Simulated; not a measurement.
Data:

K₃IO:
```cif
data_IK3O
_chemical_formula_sum 'K3 I1 O1'
_space_group_name_H-M_alt 'Pm-3m'
_space_group_IT_number 221
_space_group_name_Hall '-P 4 2 3'
_cell_length_a 5.13367
_cell_length_b 5.13367
_cell_length_c 5.13367
_cell_angle_alpha 90.000
_cell_angle_beta 90.000
_cell_angle_gamma 90.000
loop_
_atom_site_label
_atom_site_type_symbol
_atom_site_symmetry_multiplicity
_atom_site_Wyckoff_symbol
_atom_site_fract_x
_atom_site_fract_y
_atom_site_fract_z
_atom_site_occupancy
K1 K 3 d 0.00000 0.00000 0.50000 1
I1 I 1 b 0.50000 0.50000 0.50000 1
O1 O 1 a 0.00000 0.00000 0.00000 1
```

This is the LDA-relaxed structure.

**Question.** All from the unnamed program at the LDA level (PAW), unless another level is named. Give the band gap.

**Answer.** 1.15 eV (direct).

**Question.** Next, the hole effective mass, band 2 of 3 at the edge?

**Answer.** 3.5 along [100], 1.2 along [110], 1.6 along [111] (mₑ).

**Question.** Next, the valence-band maximum?

**Answer.** at Γ.

**Question.** Predict the weight of the valence-edge state by species (Voronoi cells).

**Answer.** O 90 %, K 9 %.

The first step of the workflow began from a Materials Project structure, measured or hypothetical; the Crystallography Open Database files this formula in space group No. 221, but the cells were not matched. Its standing as an ambient phase is unchecked. The LDA relaxation kept the symmetry of its start; phonons on a q-mesh show no instability. Scalar-relativistic: spin–orbit coupling is off unless named, which matters more the heavier the elements.

Potentials: the later of the program's two PAW sets.
